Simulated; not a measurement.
A starting guess for BAs:

```yaml
crystal:
  lattice:
    - [0.00000, 2.42296, 2.42296]
    - [2.42296, 0.00000, 2.42296]
    - [2.42296, 2.42296, 0.00000]
  atoms:
    - { symbol: As, position: [0.75000, 0.75000, 0.75000] }
    - { symbol: B, position: [0.00000, 0.00000, 0.00000] }
```

Problem. What pressure does the unnamed program at the r²SCAN level (PAW) find here?

Solution. -5.0 GPa.

Problem. Cell and atoms are relaxed under the start's symmetry. What changes?

Solution. The volume shrinks by 3.8 % and the energy changes by -9 meV/atom; space group F-43m. Structure at the end of this first relaxation, on a 9×9×9 k-mesh:
```yaml
crystal:
  lattice:
    - [0.00000, 2.39195, 2.39195]
    - [2.39195, 0.00000, 2.39195]
    - [2.39195, 2.39195, 0.00000]
  atoms:
    - { symbol: As, position: [0.75000, 0.75000, 0.75000] }
    - { symbol: B, position: [0.00000, 0.00000, 0.00000] }
```

The r²SCAN relaxation kept the symmetry of its start.

Potentials: the later of the program's two PAW sets.
